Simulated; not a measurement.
A relaxed structure of InAs. Space group P6₃mc (No. 186), AFLOW prototype AB_hP12_186_a2b_a2b (B6, as in SiC). Calculation: PBE (plane waves to 420 eV, PAW, scalar-relativistic).

```cif
data_As6In6
_chemical_formula_sum 'In6 As6'
_space_group_name_H-M_alt 'P 1'
_space_group_IT_number 1
_cell_length_a 4.37133
_cell_length_b 4.37133
_cell_length_c 21.45972
_cell_angle_alpha 90.000
_cell_angle_beta 90.000
_cell_angle_gamma 120.000
loop_
_space_group_symop_operation_xyz
  'x, y, z'
loop_
_atom_site_label
_atom_site_type_symbol
_atom_site_fract_x
_atom_site_fract_y
_atom_site_fract_z
_atom_site_occupancy
In1 In 0.00000 0.00000 0.99983 1
In2 In 0.00000 0.00000 0.49983 1
In3 In 0.66667 0.33333 0.83293 1
In4 In 0.33333 0.66667 0.33293 1
In5 In 0.66667 0.33333 0.16650 1
In6 In 0.33333 0.66667 0.66650 1
As1 As 0.00000 0.00000 0.87456 1
As2 As 0.00000 0.00000 0.37456 1
As3 As 0.66667 0.33333 0.70816 1
As4 As 0.33333 0.66667 0.20816 1
As5 As 0.66667 0.33333 0.04173 1
As6 As 0.33333 0.66667 0.54173 1
```

For InAs, the volume per atom is 29.59 Å³. The shortest distances is As–In 2.68 Å and the k-mesh is 10×10×2.

No spin polarisation in the result.

The run could not lose the symmetry of its start.

The first start was generated by placing the elements on the sites of a structure type. Materials Project lists a structure of InAs in the same space group, P6₃mc (No. 186); the sites were not compared with it, nor with measured phases. Known forms of InAs include space group No. 216.
